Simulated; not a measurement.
A scan (energy over volume and axial ratio; atoms clamped) gave these values. Method: PBE (plane waves to 420 eV, PAW, scalar-relativistic).

Shear modulus C′ = (C11 − C12)/2 (fit, atoms clamped): 277 GPa

**Question.** Of these crystals, all scanned alike, which one is it?
A) MgO (rock salt)
B) Be₂C (antifluorite type, space group Fm-3m)
C) hypothetical Nb (diamond)

**Answer.** B, Be₂C (antifluorite type, space group Fm-3m). The others have, for the shear modulus C′ = (C11 − C12)/2: Nb -47 GPa, MgO 88 GPa

All were relaxed with their symmetry unable to fall. Nb is run without spin polarisation. Nb was placed on the diamond prototype; in this space group it isn't among the measured cells at hand, so it is a hypothetical phase, unless it forms under other conditions; the measured ambient cells at hand have space group No. 229. The relaxation of MgO began in P3_121 and ended in Fm-3m (rock salt).

(Under strain, the slope of the energy per volume gives the stress and its curvature an elastic modulus.)
